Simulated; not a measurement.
An input:

Input:
```yaml
crystal:
  lattice:
    - [3.0668174378, 0.0, 0.0]
    - [-1.5334087189, 2.6559418099, 0.0]
    - [0.0, 0.0, 38.0]
  periodic: [true, true, false]
  atoms:
    - { symbol: S, position: [0.0, 0.0, 0.422051803] }
    - { symbol: W, position: [0.6666666667, 0.3333333333, 0.4648430563] }
    - { symbol: C, position: [0.0, 0.0, 0.5] }
    - { symbol: W, position: [0.3333333333, 0.6666666667, 0.5351569437] }
    - { symbol: S, position: [0.0, 0.0, 0.577948197] }
kpoints:
  mp_grid: { grid: [24, 24, 1] }
basis: { xc_grid: 2 }
hamiltonian:
  xc: pbe
  pseudopotentials: { kind: paw }
scf:
  occupations: { method: gaussian, width: 0.05 }
relax:
  f_tol: 0.002
  max_steps: 80
  cell: { stress_2d_tol: 0.01 }
output:
  eigenvalues: true
```

How many symmetry operations and irreducible k-points will the run report?

12 operations, 61 of 576 k-points.

With a cutoff of 420 eV, how many plane waves at Γ?

5995.

It took roughly 2.4 core-minutes on shared server cores.

Space group P-3m1 (M2XT2 MXene (hcp sites)-type). The layer was typed in or built on a layer type; whether it exists free-standing was not checked. The PBE relaxation kept the symmetry of its start; whether a distortion lowers the energy is not shown. The run is not spin-polarised. Spin–orbit coupling is left out wherever it is not named.

Potentials: the later of the program's two PAW sets.

The program is a plane-wave DFT code.
